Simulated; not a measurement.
Task: Monolayer Nb2OTe2 (V2Se2O-type, P4/mmm in the vacuum cell, 5 atoms) is relaxed with plane-wave PAW PBE. What in-plane lattice and thickness result?

Result: a = 4.166 Å; 4.10 Å between the outermost nuclei.

Electronic character: metallic. Work function: 4.41 eV. Gap with spin–orbit coupling: none. Highest zone-centre frequency: 517 cm^-1. Dynamical stability at Γ: unstable, down to 80i cm⁻¹.

The layer was typed in or built on a layer type; whether it exists free-standing was not checked. Symmetry was held in the PBE relaxation. The workflow began spin-polarised and lost its moments. As this level gives no gap, phonon frequencies hold no LO–TO term and depend on the k-mesh and smearing (Fermi–Dirac, 0.1 eV here). Spin–orbit coupling is left out wherever it is not named.

Potentials: the later of the program's two PAW sets.
